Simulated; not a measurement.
## How far is this NiPt₅ from the hull?

Level of theory: DFT PBE, scalar-relativistic, plane waves, PAW. Settings: cutoff 420 eV, Γ-centred meshes spaced at most about 0.3 Å⁻¹, and about 0.25 Å⁻¹ or finer for metals (2π included), Gaussian smearing. Spin is collinear.

Energies over the elements count from the elements' standard structures at the same level, with no fitted energy shifts.

Temperature and zero-point effects are left out. For metals, differences of a few meV/atom aren't resolved. These runs have no spin–orbit coupling, which can matter for Pt. The magnetic state reached may not be the lowest.

The competitors are the elements and 3 reference phases of this chemical system (from databases or known types: Ni3Pt, NiPt, NiPt3), relaxed at the same level; other known phases may be missing.

The candidate was reached from: Ni and Pt ordered on fcc sites.

```cif
data_structure
_symmetry_space_group_name_H-M 'P 1'
_symmetry_Int_Tables_number 1
_cell_length_a 2.7768
_cell_length_b 2.7768
_cell_length_c 11.5896
_cell_angle_alpha 90.000
_cell_angle_beta 90.000
_cell_angle_gamma 90.000
_cell_volume 89.36
loop_
_atom_site_label
_atom_site_type_symbol
_atom_site_fract_x
_atom_site_fract_y
_atom_site_fract_z
_atom_site_occupancy
Ni1 Ni 0.00000 0.00000 0.50000 1
Pt1 Pt 0.00000 0.00000 0.82562 1
Pt2 Pt 0.50000 0.50000 0.00000 1
Pt3 Pt 0.00000 0.00000 0.17438 1
Pt4 Pt 0.50000 0.50000 0.35034 1
Pt5 Pt 0.50000 0.50000 0.64966 1
```

Question: Where does it stand against these competitors?

Answer: Too close to call. Its formation energy is -0.034 eV/atom. The lowest competing mixture at this composition is this:

```csv
phase,space group,source,share of atoms,ΔE_f (eV/atom)
Pt,-,element,0.3333,0.000
NiPt3,Pm-3m (No. 221),Materials Project,0.6667,-0.063
```

The mixture lies at -0.042 eV/atom, and the candidate lies level with it within the noise. The candidate matches no cell in the subsets of the Crystallography Open Database and the Materials Project at hand. Checks: no imaginary mode at Γ (other wave vectors untested). It carries parallel moments up to 0.8 μB.
